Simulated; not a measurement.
Input for the program (plane-wave DFT, PAW):

```yaml
crystal:
  lattice:
    - [1.7528366501, -2.4280649895, 0.0]
    - [1.7528366501, 2.4280649895, 0.0]
    - [0.0, 0.0, 9.3897643074]
  atoms:
    - { symbol: Al, position: [0.0, 0.0, 0.0] }
    - { symbol: Ag, position: [0.5, 0.5, 0.763739] }
    - { symbol: Ag, position: [0.0, 0.0, 0.5] }
    - { symbol: Ag, position: [0.5, 0.5, 0.236261] }
basis:
  ecutwfc: 420
kpoints:
  mp_grid: { grid: [16, 16, 6] }
hamiltonian:
  xc: lda
scf:
  occupations: { method: gaussian, width: 0.1 }
output:
  forces: true
  stress: true
  eigenvalues: true
```

It can be run as
```bash
dft run input.yaml --threads 1 --pin off --backend cpu --events-out ev --progress --plain --runs-dir out  # memory cap (--max-ram) not shown
```

Method: DFT LDA, scalar-relativistic, plane waves, PAW.

Abridged output (iterations and final results):

```
SCF iter   1: F=—  HF=-22886.392973 eV  |F-HF|=—  |Δ(HF+E_count)|=         —  Δρ=1.11e-2  dr2=8.59e-2  ethr=1.77e-3  ⟨swp⟩=5.7  Hψ=37024  notcnv=0  defer=31
SCF iter   2: F=—  HF=-22886.372495 eV  |F-HF|=—  |Δ(HF+E_count)|=   2.05e-2  Δρ=3.63e-3  dr2=1.19e-2  ethr=1.43e-4  ⟨swp⟩=2.1  Hψ=17414  notcnv=0  defer=38
SCF iter   3: F=—  HF=-22886.370757 eV  |F-HF|=—  |Δ(HF+E_count)|=   1.74e-3  Δρ=1.74e-3  dr2=5.34e-3  ethr=1.99e-5  ⟨swp⟩=1.0  Hψ=10112  notcnv=0  defer=38
SCF iter   4: F=—  HF=-22886.369916 eV  |F-HF|=—  |Δ(HF+E_count)|=   8.41e-4  Δρ=3.66e-4  dr2=6.26e-4  ethr=8.91e-6  ⟨swp⟩=1.4  Hψ=10319  notcnv=0  defer=38
SCF iter   5: F=—  HF=-22886.369838 eV  |F-HF|=—  |Δ(HF+E_count)|=   7.81e-5  Δρ=1.19e-4  dr2=1.35e-5  ethr=1.04e-6  ⟨swp⟩=1.7  Hψ=11026  notcnv=0  defer=38
SCF iter   6: F=—  HF=-22886.369855 eV  |F-HF|=—  |Δ(HF+E_count)|=   1.72e-5  Δρ=3.25e-5  dr2=9.98e-7  ethr=2.25e-8  ⟨swp⟩=2.1  Hψ=15137  notcnv=0  defer=39
SCF iter   7: F=—  HF=-22886.369855 eV  |F-HF|=—  |Δ(HF+E_count)|=   1.25e-7  Δρ=2.13e-5  dr2=5.67e-7  ethr=1.66e-9  ⟨swp⟩=2.0  Hψ=17846  notcnv=0  defer=39
SCF iter   8: F=-22886.369855 eV  HF=-22886.369855 eV  |F-HF|=2.48e-8  |Δ(HF+E_count)|=   1.10e-7  Δρ=3.47e-6  dr2=3.03e-8  ethr=1.67e-10  ⟨swp⟩=6.7  Hψ=43200  notcnv=0
SCF 1 converged in 8 iterations: F = -22886.369855 eV  dr2 = 3.03e-8
SCF converged after 8 iterations
Free energy (F): -22886.369855 eV
Harris-Foulkes:  -22886.369855 eV  (|F-HF|=2.48e-8)
Internal energy: -22886.363712 eV  (E = F + TS)
E sigma→0 (E₀):  -22886.366784 eV
Entropy (-TS):   -0.006143 eV (-1.536 meV/atom)
Fermi energy:    11.849942 eV
--- Per-component energies (eV) ---
  E_band       = -980.249769
  E_kinetic    = 1596.443542
  E_local      = -9734.641887  (includes V_loc(G=0)·N_el)
  E_nonlocal   = 271.131071
  E_hartree    = 4428.779704
  E_xc         = -585.248411
  E_vxc        = -726.456371  (∫ρ·V_xc dr)
  E_paw        = -11754.344238  (= ΣΔE_a)
  E_vpaw       = -1244.281560  (= ΣTr[D̂ρ^β])
  E_aug_tail   = 0.000769  (compensation charges beyond the density's cutoff)
  E_ewald      = -7110.714400
  E_core_change = 2.230139  (= ΣΔE_core)
  E_smearing   = -0.006143  (= −TS)
--- Forces (eV/Å), atoms counted from 1 ---
  atom   1  Al     0.00000000     0.00000000     0.00000000
  atom   2  Ag     0.00000000     0.00000000    -0.05790165
  atom   3  Ag     0.00000000     0.00000000     0.00000000
  atom   4  Ag     0.00000000     0.00000000     0.05790165
--- Stress (GPa, compression-positive) ---
      -15.328261       0.000000       0.000000
        0.000000     -14.517846       0.000000
        0.000000       0.000000     -15.745950
  P = ⅓ Tr σ = -15.1974 GPa (-151.974 kbar)
--- Band table (eV; the first three rows and the last of 292) ---
  k-point 0: bands = ["-79.9843", "-79.9843", "-79.4634", "-43.5503", "-43.5494", "-43.5019", "-43.5018", "-43.4553", "-43.4553", "-43.0065", "-42.9835", "-42.9674", "3.2197", "5.8511", "6.1858", "6.3555", "6.7235", "6.7902", "7.3382", "7.3447", "7.4975", "7.5573", "7.7617", "7.9950", "8.0770", "8.0903", "8.1056", "8.5201", "8.6199", "8.7302", "11.2393", "13.6982", "19.8440", "20.6704", "20.7866", "20.9756"]
  k-point 1: bands = ["-79.9843", "-79.9843", "-79.4634", "-43.5503", "-43.5494", "-43.5019", "-43.5018", "-43.4553", "-43.4553", "-43.0065", "-42.9835", "-42.9674", "3.2313", "5.6609", "6.3047", "6.3588", "6.7252", "6.7882", "7.3385", "7.3683", "7.4923", "7.7268", "7.7694", "7.9985", "8.0832", "8.0903", "8.1056", "8.5203", "8.6198", "8.7275", "10.7795", "14.2479", "19.6351", "19.8585", "20.7864", "20.9817"]
  k-point 2: bands = ["-79.9843", "-79.9843", "-79.4634", "-43.5504", "-43.5493", "-43.5019", "-43.5018", "-43.4553", "-43.4553", "-43.0065", "-42.9835", "-42.9674", "3.2554", "5.4317", "6.3586", "6.4016", "6.7292", "6.7837", "7.3390", "7.3818", "7.4825", "7.7840", "7.9708", "8.0560", "8.0903", "8.1057", "8.3072", "8.5207", "8.6197", "8.7219", "9.9265", "15.3670", "18.2058", "19.8882", "20.7859", "20.9941"]
  k-point 291: bands = ["-79.9777", "-79.9777", "-79.4568", "-43.5407", "-43.5400", "-43.5339", "-43.5337", "-43.5251", "-43.5251", "-43.0373", "-43.0156", "-42.9977", "6.2485", "6.2690", "6.3579", "6.6985", "6.8947", "6.8979", "7.3316", "7.4329", "7.6676", "8.0663", "8.3649", "8.6247", "8.7424", "8.7474", "9.2364", "10.5267", "10.9371", "12.3233", "14.3911", "14.8486", "15.6191", "15.9885", "15.9898", "16.2445"]
```

Self-consistency was reached.

Timing: the LDA single point behind this (4 atoms in its input) needed 21 s on one thread (processor not recorded). The program was a development build.
